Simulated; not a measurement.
SiO2 in space group Fd-3m (No. 227; Si on 8a, O on 16c) is relaxed with plane-wave PAW LDA. What lattice parameters of the conventional cell result?

a = 7.378 Å.

Is it a metal or does it have a gap at this level?

A gap of 5.33 eV.

This is a known high-temperature phase of the composition, computed here at zero pressure and temperature. The cell was relaxed with LDA under the symmetry of its start. At this level the phase is dynamically unstable (imaginary phonons).

Potentials: the later of the program's two PAW sets.
